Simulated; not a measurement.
Data:

CdI₂ (CdI2 type)

```
CELL_PARAMETERS angstrom
      4.24651     0.00000     0.00000
     -2.12326     3.67759     0.00000
      0.00000     0.00000     6.89622
ATOMIC_POSITIONS crystal
  Cd 0.00000 0.00000 0.00000
  I  0.33333 0.66667 0.24938
  I  0.66667 0.33333 0.75062
```

In each cell atom 2 (I, nearest neighbour Cd at 2.995 Å; its periodic images, 4.2 Å or more away, move with it) moves by s·(0.707, 0.707, 0.000) (along Cartesian [110]), the rest being held.

Calculation: r2SCAN+rVV10 (plane waves to 500 eV, PAW, scalar-relativistic). k mesh 7×7×4 (Γ-centred), Fermi-Dirac smearing 0.05 eV. E stands for the smeared free energy. CdI2 was relaxed with its symmetry unable to fall. Spin-orbit coupling is left out, though I is heavy. ΔE is measured from the undisplaced structure.

The scan covers s from -0.900 to 0.900 Å in 11 points.

Q: Is this a single well or a double well?

A: A single well with its minimum at or next to zero displacement.

Q: Is the energy the same for displacements of ±0.900 Å, and if not, which side lies higher?

A: Not even: the positive side lies higher at ±0.900 Å. With its periodic images moving along, the atom's site symmetry in this cell is 3m..

Q: What force acts on the atom along the line at s = -0.900 Å?

A: 0.850 eV/Å.

Q: What is the energy change at s = 0.900 Å?

A: 1045 meV/cell.

Q: What is the force constant k = d²E/ds² of this move at s = 0?

A: 1.30 eV/Å².

(For displaced atoms, the force is minus the slope of the energy, and its curvature is a force constant, which sets phonon frequencies.)
